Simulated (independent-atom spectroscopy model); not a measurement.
# X-ray reflectivity of CuO / GaAs

Calculated: specular X-ray reflectivity by Parratt recursion with Névot-Croce roughness and Henke factors; no beam divergence or background; θ is the grazing angle of incidence, not 2θ. Photon energy 8047.8 eV; layers from the top.

```csv
layer,density (g/cm³),thickness (nm),roughness of its top (nm)
CuO,5.48,4.65,0.79
GaAs,5.32,substrate,0.34
```

| θ (°) | log₁₀ R |
| --- | --- |
| 0.1 | -0.01 |
| 0.15 | -0.01 |
| 0.2 | -0.02 |
| 0.25 | -0.03 |
| 0.3 | -0.08 |
| 0.35 | -0.83 |
| 0.4 | -1.25 |
| 0.45 | -1.55 |
| 0.5 | -1.81 |
| 0.55 | -2.05 |
| 0.6 | -2.27 |
| 0.65 | -2.48 |
| 0.7 | -2.68 |
| 0.75 | -2.88 |
| 0.8 | -3.07 |
| 0.85 | -3.26 |
| 0.9 | -3.44 |
| 0.95 | -3.61 |
| 1 | -3.76 |
| 1.05 | -3.89 |
| 1.1 | -4.02 |
| 1.15 | -4.13 |
| 1.2 | -4.23 |
| 1.25 | -4.33 |
| 1.3 | -4.44 |
| 1.35 | -4.55 |
| 1.4 | -4.67 |
| 1.45 | -4.80 |
| 1.5 | -4.94 |
| 1.55 | -5.10 |
| 1.6 | -5.27 |
| 1.65 | -5.46 |
| 1.7 | -5.68 |
| 1.75 | -5.91 |
| 1.8 | -6.17 |
| 1.85 | -6.43 |
| 1.9 | -6.67 |
| 1.95 | -6.82 |
| 2 | -6.86 |
| 2.05 | -6.85 |
| 2.1 | -6.83 |
| 2.15 | -6.82 |
| 2.2 | -6.85 |
| 2.25 | -6.89 |
| 2.3 | -6.96 |
| 2.35 | -7.06 |
| 2.4 | -7.17 |
| 2.45 | -7.31 |
| 2.5 | -7.47 |
| 2.55 | -7.64 |

The reflectivity stays below one half from 0.35° on. Away from its ends the grid shows 1 minimum deeper than 0.02 in log₁₀ R, and log₁₀ R is -7.6 at 2.55°.
